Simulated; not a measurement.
**Settings compared: Ca₃SbRu**

The input file (plane waves):

```yaml
crystal:
  lattice:
    - [4.878669, 0.0, 0.0]
    - [0.0, 4.878669, 0.0]
    - [0.0, 0.0, 4.878669]
  atoms:
    - { symbol: Sb, position: [0.5, 0.5, 0.5] }
    - { symbol: Ru, position: [0.0, 0.0, 0.0] }
    - { symbol: Ca, position: [0.0, 0.5, 0.5] }
    - { symbol: Ca, position: [0.5, 0.0, 0.5] }
    - { symbol: Ca, position: [0.5, 0.5, 0.0] }
  symmetry: { tolerance: 0.0003 }
kpoints:
  mp_grid: { grid: [4, 4, 4], shift: [0, 0, 0] }
magnetization:
  spin_polarized: false
scf:
  occupations: { method: cold, width: 0.1802 }
hamiltonian:
  pseudopotentials: { kind: paw }
  xc: pbe
basis:
  ecutwfc: 420
output:
  forces: true
  stress: true
  eigenvalues: true
```

The command:

```bash
dft run input.yaml --threads 1 --pin off --max-ram 2560MiB --backend cpu --events-out ev --progress --plain --runs-dir out
```

Origin of the cell: a known structure type with other elements, at an estimated volume, so it need not be a known compound.

Output of this run (shortened):

```
Pseudopotentials: kind: paw
Pseudopotential: Sb, paw, valence charge 15, recommended cutoff 420 eV (normal), Sb.paw
Pseudopotential: Ru, paw, valence charge 16, recommended cutoff 420 eV (normal), Ru.paw
Pseudopotential: Ca, paw, valence charge 10, recommended cutoff 420 eV (normal), Ca.paw
Functional definition: PBE
  exchange = pbe_x(kappa = kappa, mu = beta*pi^2/3)
  correlation = pbe_c(beta = beta)
Crystal: 5 atoms, lattice volume = 116.119 Å³
Basis set: ecut = 420 eV, 2301 PW (Γ), exchange–correlation on 72×72×72 points (8 copies of the dense FFT grid, shifted against one another)
Bands: 37, of which v1, the nominal top of the filled ones, is band 31 counted from 1 (30 counted from 0)
Symmetry: 48 space group operations
Space group: Pm-3m (ITA 221), of the structure as read, at distance tolerance 1.5e-3 Å
[… 7 lines left out …]
Initial density: superposition of atomic densities (neutral atoms: chi_scale 0, normalization atom), corrected by the library's trained network
Functional: x = pbe(κ = 0.804, μ = 0.219515), c = pbe(β = 0.066725)
SCF iter   1: F=—  HF=-17805.265779 eV  Δρ=4.63e-3  dr2=2.57e-2
SCF iter   2: F=—  HF=-17805.264534 eV  S|Δr|=    0.00e0  Δρ=2.94e-3  dr2=1.28e-2
SCF iter   3: F=—  HF=-17805.262137 eV  S|Δr|=    0.00e0  Δρ=5.92e-4  dr2=7.84e-4
SCF iter   4: F=—  HF=-17805.262150 eV  S|Δr|=    0.00e0  Δρ=1.86e-4  dr2=5.54e-5
SCF iter   5: F=—  HF=-17805.262152 eV  S|Δr|=    0.00e0  Δρ=8.42e-5  dr2=1.53e-5
SCF iter   6: F=—  HF=-17805.262152 eV  S|Δr|=    0.00e0  Δρ=1.77e-5  dr2=4.91e-7
SCF iter   7: F=-17805.262152 eV  HF=-17805.262152 eV  S|Δr|=    0.00e0  Δρ=5.86e-6  dr2=6.77e-8
SCF 1 converged in 7 iterations: F = -17805.262152 eV  dr2 = 6.77e-8
SCF converged after 7 iterations
Stability not checked: this state was not tested for a lower state beside it, because cold or Methfessel-Paxton smearing, or corrected tetrahedra, fill the levels in a way that the test cannot read (fill_not_monotonic; […]
Free energy (F): -17805.262152 eV
Harris-Foulkes:  -17805.262152 eV  (|F-HF|=4.03e-8)
Internal energy: -17805.260802 eV  (E = F + TS)
E sigma→0 (E₀):  -17805.261702 eV
Entropy (-TS):   -0.001350 eV (-0.270 meV/atom)
Fermi energy:    10.626446 eV
--- Per-component energies (eV) ---
  E_band       = -688.774360
  E_kinetic    = 1594.561618
  E_local      = -5855.980328  (includes V_loc(G=0)·N_el)
  E_nonlocal   = 907.216027
  E_hartree    = 2221.333775
  E_xc         = -749.847010
  E_vxc        = -861.207431  (∫ρ·V_xc dr)
  E_paw        = -10615.755552  (= ΣΔE_a)
  E_vpaw       = -916.037380  (= ΣTr[D̂ρ^β])
  E_aug_tail   = -0.000195  (compensation charges beyond the density's cutoff)
  E_ewald      = -5306.789139
  E_smearing   = -0.001350  (= −TS)
  Σ components = -17805.262152   (vs F -17805.262152, Δ=0.00e0)
--- Forces (eV/Å), atoms counted from 1 ---
  atom   1  Sb     0.000000    -0.000000     0.000000
  atom   2  Ru    -0.000000     0.000000    -0.000000
  atom   3  Ca     0.000000     0.000000     0.000000
  atom   4  Ca     0.000000    -0.000000     0.000000
  atom   5  Ca     0.000000    -0.000000    -0.000000
  max |Σ_I F_I| component: 0.0 eV/Å
--- Stress (GPa, compression-positive) ---
       35.179569      -0.000000       0.000000
        0.000000      35.179569       0.000000
        0.000000       0.000000      35.179569
  P = ⅓ Tr σ = 35.1796 GPa (351.796 kbar)
```

The same input was run again with these changes:

1. `scf.occupations.method` cold → methfessel_paxton; `scf.occupations.width` 0.1802 → 0.005
2. `scf.algorithm` default → density_mixing; `scf.eigensolver.kind` default → davidson; `basis.precision` default → f64
3. `basis.ecutwfc` 420 → "58.8 Ry"; `accuracy` default → high
4. `crystal.lattice` scaled; `scf.max_iter` default → 100

```json
{"run": "base", "end": "converged", "SCF iterations": "7", "P (GPa)": "35.18", "max force component (eV/Å)": "0.000", "moment (μB)": "–", "ΔE(σ→0) (meV/atom)": "0"}
{"run": "1", "end": "converged", "SCF iterations": "9", "P (GPa)": "35.19", "max force component (eV/Å)": "0.000", "moment (μB)": "–", "ΔE(σ→0) (meV/atom)": "2.70"}
{"run": "2", "end": "converged", "SCF iterations": "7", "P (GPa)": "35.18", "max force component (eV/Å)": "0.000", "moment (μB)": "–", "ΔE(σ→0) (meV/atom)": "0.00"}
{"run": "3", "end": "converged", "SCF iterations": "10", "P (GPa)": "35.18", "max force component (eV/Å)": "0.000", "moment (μB)": "–", "ΔE(σ→0) (meV/atom)": "-1.02"}
{"run": "4", "end": "converged", "SCF iterations": "9", "P (GPa)": "726.41", "max force component (eV/Å)": "0.000", "moment (μB)": "–", "ΔE(σ→0) (meV/atom)": "–"}
```

Energies are compared only where functional, datasets, charge and starting cell are the same.

Not properties of the system: run 4 (a lattice far too small).

Caveats of the base run: no moments, though an odd count or open d shells may carry them; no spin-orbit coupling, though heavy elements are present; the given cell is far from equilibrium, with atoms too close or a volume far off; the k mesh is coarse if the cell is a metal; wide smearing.

Time of the base run: 1.2 s of wall time on 1 CPU thread(s) of a shared host, from the program's own first density.
